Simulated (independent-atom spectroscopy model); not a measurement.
**X-ray reflectivity of ZrO₂ / ZnSe / InSb / Si**

Calculated: specular X-ray reflectivity by Parratt recursion with Névot-Croce roughness and Henke factors; no beam divergence or background; θ is the grazing angle of incidence, not 2θ. Photon energy 17479.3 eV; layers from the top.

```tsv
layer	density (g/cm³)	thickness (nm)	roughness of its top (nm)
ZrO₂	5.05	31.7	0.13
ZnSe	5.11	47.4	0.85
InSb	5.61	4.19	0.7
Si	2.33	substrate	0.42
```

(θ (°), log₁₀ R): (0.060, 0.00), (0.070, -0.01), (0.080, -0.01), (0.090, -0.01), (0.100, -0.01), (0.110, -0.01), (0.120, -0.02), (0.130, -0.03), (0.140, -0.11), (0.150, -0.75), (0.160, -0.96), (0.170, -1.33), (0.180, -1.18), (0.190, -1.40), (0.200, -1.56), (0.210, -1.53), (0.220, -2.16), (0.230, -1.65), (0.240, -2.26), (0.250, -1.78), (0.260, -2.53), (0.270, -2.01), (0.280, -2.67), (0.290, -2.11), (0.300, -2.54), (0.310, -2.34), (0.320, -2.54), (0.330, -2.66), (0.340, -2.51), (0.350, -2.94), (0.360, -2.48), (0.370, -3.29), (0.380, -2.64), (0.390, -3.26), (0.400, -2.81), (0.410, -2.98), (0.420, -3.11), (0.430, -2.89), (0.440, -3.58), (0.450, -2.95), (0.460, -3.61), (0.470, -3.07), (0.480, -3.32), (0.490, -3.38), (0.500, -3.22), (0.510, -3.80), (0.520, -3.22), (0.530, -3.81), (0.540, -3.34), (0.550, -3.57), (0.560, -3.67), (0.570, -3.46), (0.580, -4.02), (0.590, -3.45), (0.600, -3.96), (0.610, -3.62), (0.620, -3.74), (0.630, -3.97), (0.640, -3.64), (0.650, -4.24)

The reflectivity stays below one half from 0.15° on. Away from its ends the grid shows 21 minima deeper than 0.02 in log₁₀ R, and log₁₀ R is -4.2 at 0.65°. Above the critical angle this step would barely resolve the fastest fringes.
